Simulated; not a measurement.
Question: Cu3Se2 in space group P-42_1m (No. 113; Cu on 2a, Cu on 4e, Se on 4e) is relaxed with plane-wave PAW r²SCAN. What lattice parameters of the conventional cell result?

Answer: a = 6.330 Å, c = 4.325 Å.

Question: Give the free coordinates with the occupied sites.

Answer: In one choice of origin and axes:

```
atom  site  symmetry       x       y       z
----  ----  --------  ------  ------  ------
Cu      2a      -4..  0.0000  0.0000  0.0000
Cu      4e       ..m  0.3546  0.1454  0.2399
Se      4e       ..m  0.7301  0.2301  0.2645
```

Question: Is it a metal or does it have a gap at this level?

Answer: No gap at this level.

The first step of the workflow began from a Materials Project structure, measured or hypothetical; the Crystallography Open Database files this formula in space group No. 113, but the cells were not matched. Whether it is the stable phase at ambient conditions was not checked. The r²SCAN relaxation kept the symmetry of its start; its stability against distortions is not shown here. No spin polarisation was allowed. Spin–orbit coupling is left out wherever it is not named.

Potentials: the earlier of the program's two PAW sets.
